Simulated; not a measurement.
The relaxed structure here is a generated cell of TiC: the first start was made by placing the elements on the sites of a structure type, and the end was not matched to a known phase here, so it may be hypothetical. Known forms of TiC include space group No. 225.

A relaxed structure of TiC. Space group P6₃/mmc (No. 194), NiAs type. Calculation: r2SCAN (plane waves to 500 eV, PAW, scalar-relativistic).

Space group P6₃/mmc (No. 194); a = b = 3.0409 Å, c = 5.3593 Å, α = β = 90.00°, γ = 120.00°

```json
[
 {"atom": "Ti", "site": "2a", "symmetry": "-3m.", "x": "0.0000", "y": "0.0000", "z": "0.0000"},
 {"atom": "C", "site": "2c", "symmetry": "-6m2", "x": "0.3333", "y": "0.6667", "z": "0.2500"}
]
```

```json
{
 "volume_per_atom": "10.73 Å³",
 "density": "4.63 g/cm³",
 "band_gap": "no gap (metallic)",
 "Density of states at the Fermi level": "about 0.23 states/eV/atom (0.05 eV Fermi–Dirac broadening, 18×18×9 k-mesh)",
 "shortest_distances": "C–Ti 2.21 Å; Ti–Ti 2.68 Å; C–C 3.04 Å",
 "k-mesh": "18×18×9"
}
```

Band energies at high-symmetry points (eV from the Fermi level; labels of this space group; no spin-orbit coupling), from −5 eV up to 1.0 eV:

| point | energies |
|---|---|
| Γ | -2.37 -2.37 -1.07 |
| M | -3.63 -2.62 -2.50 -1.51 -0.91 0.41 |
| K | -4.15 -4.15 -3.92 -2.64 -2.64 -0.65 |
| A | -2.99 -2.99 -1.25 -1.25 -1.25 -1.25 |
| L | -4.64 -4.64 -2.17 -2.17 -1.52 -1.52 0.81 0.81 |
| H | -4.12 -4.12 -2.67 -2.67 -2.39 -2.39 |

No spin polarisation in the result.

The run could not lose the symmetry of its start, so the end can be a saddle point.

All atoms sit on sites fixed by symmetry, so only the cell could relax.
